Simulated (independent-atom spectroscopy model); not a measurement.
## Microprobe k-ratios of CsCaBr₃

Material: CsCaBr₃, density 3.684 g/cm³ (from a DFT-relaxed cell). Simulated microprobe data: single-scattering Monte Carlo (8000 tracks, Dirac elastic cross sections, Joy-Luo stopping), k-ratios against notional pure-element standards, absorption on the way out, no fluorescence or Coster-Kronig feeding. H to Be give no line.

Beam 10 keV at normal incidence, take-off angle 52.5°.

| line | mass share (%) | k-ratio | k / mass fraction | escaping fraction | mean depth (nm) |
| --- | --- | --- | --- | --- | --- |
| Cs Lα | 32.2 | 0.285 | 0.89 | 0.96 | 180 |
| Ca Kα | 9.7 | 0.115 | 1.18 | 0.95 | 200 |
| Br Lα | 58.1 | 0.519 | 0.89 | 0.79 | 240 |

Run: 0.50 s of CPU time on 1 thread of Intel(R) Xeon(R) Processor @ 2.60GHz (shared host), peak memory 0.87 GiB. The time includes the standards where they had not yet been cached.
